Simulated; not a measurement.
BiTe — electric field gradients

The cell is a COD entry whose atoms were relaxed with PBE, the cell held.

Space group P-3m1 (No. 164); a = 4.4230, c = 24.0020 Å, γ = 120.00°.

| site | Wyckoff | site symmetry | x | y | z |
| --- | --- | --- | --- | --- | --- |
| Bi1 | 2c | 3m. | 0.0000 | 0.0000 | 0.1248 |
| Bi3 | 2d | 3m. | 0.3333 | 0.6667 | 0.2917 |
| Bi5 | 2d | 3m. | 0.6667 | 0.3333 | 0.4649 |
| Te7 | 2d | 3m. | 0.3333 | 0.6667 | 0.0536 |
| Te9 | 2d | 3m. | 0.6667 | 0.3333 | 0.2088 |
| Te11 | 2c | 3m. | 0.0000 | 0.0000 | 0.3638 |

One atom of each set is listed.

All values are calculated (DFT, r2SCAN, plane waves and PAW, scalar-relativistic, 500 eV cutoff, Γ-centred 9×9×2 k-points, Fermi–Dirac smearing 0.05 eV), not measured.

V_zz is the principal component of the electric field gradient with the largest magnitude, η = (V_xx − V_yy)/V_zz and C_Q = eQV_zz/h.

Bi-209: I = 9/2, Q = -516.0 mb. Nuclear quadrupole moments: year-2017 set (Pyykkö).

(1) Which values are expected at the nuclei?

Answers

(1) 

```csv
site,atoms,first shell,V_zz (10²¹ V/m²),η,C_Q (MHz)
Bi1,2,6 Te at 3.07–3.25 Å,0.87,0.00,-10.9
Bi3,2,6 Te at 3.08–3.24 Å,2.79,0.00,-34.9
Bi5,2,"3 Bi at 3.06 Å, 3 Te at 3.52 Å",4.49,0.00,-56.0
Te7,2,"3 Bi at 3.07 Å, 3 Te at 3.63 Å",-3.02,0.00,–
Te9,2,6 Bi at 3.24–3.25 Å,8.03,0.00,–
Te11,2,6 Bi at 3.08–3.52 Å,-0.57,0.00,–
```

An axis of threefold or higher order runs through Bi1, Bi3, Bi5, Te7, Te9 and Te11, so V_zz lies along it and η is zero.

Te has no stable isotope with a ground-state quadrupole moment in the table, so no C_Q is given.

The largest force is 0.3 eV/Å, so the atoms aren't at the calculated equilibrium and relaxing them would move these values. Spin–orbit coupling is left out, which by the program's warning shifts gradients at and beside heavy atoms such as Bi by some per cent, and by up to a factor of two. With a gap of 0.11 eV under a smearing of 0.05 eV the band edges are partly filled, so small gradients can hang on the smearing and the k-mesh.

Time and hardware: the run behind this (12 atoms in its input) needed 4.2 min of wall time on one thread of Arm Neoverse V1, with a peak memory of 2.1 GiB. Launch command: `dft run input.yaml --threads 1 --pin off --max-ram 3072MiB --backend cpu --events-out ev --progress --plain --runs-dir out`. The host was shared, and the program was a development build.
